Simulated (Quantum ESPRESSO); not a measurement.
## MgS: field gradients at the nuclei

```yaml
crystal:
  lattice:
    - [4.03462, 0.00000, 0.00000]
    - [-2.01731, 3.49408, 0.00000]
    - [0.00000, 0.00000, 6.43229]
  atoms:
    - { symbol: Mg, position: [0.66667, 0.33333, 0.49575] }
    - { symbol: Mg, position: [0.33333, 0.66667, 0.99575] }
    - { symbol: S, position: [0.33333, 0.66667, 0.37924] }
    - { symbol: S, position: [0.66667, 0.33333, 0.87924] }
```
The cell comes from the Materials Project (a computed structure). It is MgS in P6₃mc; whether this form has been observed was not checked. Stability against distortions was not tested.

Convention: |Vzz| is the largest principal value, η_Q = (Vxx − Vyy)/Vzz, |C_Q| = |eQVzz/h|. Cores are frozen. Against all-electron runs on small test molecules, this scheme's |Vzz| missed by −3 % on S. Mg had no test against all-electron runs.

Quadrupole moments taken as inputs (sizes, barn, from the tables of PySCF and pymatgen): ²⁵Mg 0.199, ³³S 0.0678.

### Question
What do the calculations give at each independent site (field gradients by a PBE PAW density (pw.x of a modified build of Quantum ESPRESSO, JTH datasets) with the all-electron reconstruction of Petrilli and co-workers, 20 Ha, k-mesh 6×6×4 through Γ)?

### Answer
| site | site symmetry | Vzz (10²¹ V/m²) | η_Q | ∣C_Q∣ (MHz) |
|---|---|---|---|---|
| Mg (atoms 1, 2) | 3m | 0.27 | 0.00 | 1.29 (²⁵Mg) |
| S (atoms 3, 4) | 3m | -0.20 | 0.00 | 0.32 (³³S) |
